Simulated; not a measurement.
According to r²SCAN (plane waves, PAW), ZrCu in the CsCl type structure (Pm-3m) relaxes to a = 3.254 Å. Its formation energy from the elements is -0.097 eV/atom, with no fitted shifts.

Electronic character: metallic (no gap). Gap from r²SCAN with spin–orbit coupling: none (metallic).

An equation-of-state fit gives a bulk modulus of 125 GPa. The relaxed-ion elastic constants in GPa are C11 = 147, C12 = 116, C44 = 39.9. The elastic constants imply a Debye temperature near 250 K. The highest mode at Γ lies at 157 cm^-1. Bader charges are Zr +1.23, Cu -1.23 e.

The first step of the workflow began from a Materials Project structure, measured or hypothetical; the Crystallography Open Database copy checked does not list it. Whether it is the stable phase at ambient conditions was not checked. The r²SCAN relaxation kept the symmetry of its start; its stability against distortions is not shown here. The run is not spin-polarised. As this level gives no gap, shear constants depend on the k-mesh and smearing (Fermi–Dirac, 0.1 eV here). As this level gives no gap, phonon frequencies hold no LO–TO term and depend on the k-mesh and smearing (Fermi–Dirac, 0.1 eV here). The references are the lowest solids computed at this level, not always the standard phases. Scalar-relativistic: spin–orbit coupling is off unless named, which matters more the heavier the elements.

Potentials: the later of the program's two PAW sets.
